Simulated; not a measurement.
Sb2Pt: field gradients at two levels of theory

Cell: a structure deposited in the COD, ions relaxed with PBE at fixed cell.

Space group Pa-3 (No. 205); a = 6.4423 Å.

| site | Wyckoff | site symmetry | x | y | z |
| --- | --- | --- | --- | --- | --- |
| Sb | 8c | .3. | 0.3745 | 0.3745 | 0.3745 |
| Pt | 4a | .-3. | 0.0000 | 0.0000 | 0.0000 |

One atom of each set is listed.

First run. Method: Kohn–Sham DFT, PBE, plane waves and PAW, scalar-relativistic, 420 eV cutoff, Γ-centred 5×5×5 k-points, Fermi–Dirac smearing 0.05 eV.

```tsv
site	V_zz (10²¹ V/m²)	η
Sb	6.55	0.00
Pt	-6.98	0.00
```

Second run. The same atoms and settings, except that the functional is r2SCAN and the cutoff is 500 eV.

Question: Given the first result, estimate the second.

Answer: 

```tsv
site	V_zz	η	change of V_zz
Sb	6.62	0.00	+0.07
Pt	-7.31	0.00	-0.33
```

The largest change of V_zz is on Pt, from -6.98 to -7.31. In per cent, |V_zz| changes by +1 on Sb, +5 on Pt (all sites that start above 2).

The run finds no gap above 0.1 eV (a metal, or nearly one), so the gradients can move by 10 % or more with the k-mesh. Spin–orbit coupling is left out, which by the program's warning shifts gradients at and beside heavy atoms such as Pt by some per cent, and by up to a factor of two.
For the first run: At this cell the PBE pressure is 6 GPa, so with PBE the cell would grow if it were relaxed. With these PAW files V_zz is typically within 2 to 3 % of all-electron values, but misses above 10 % occur on Sb.
For the second run: With these PAW files V_zz is typically within 2 to 3 % of all-electron values, but misses above 10 % occur on Pt, Sb.

Timing: of two timed runs behind this (inputs of 12 atoms), the shorter needed 60 s of wall time and the longer 71 s, on one thread of Arm Neoverse V1. Launch command: `dft run input.yaml --threads 1 --pin off --max-ram 3072MiB --backend cpu --events-out ev --progress --plain --runs-dir out`. The hosts were shared, and the program was a development build.
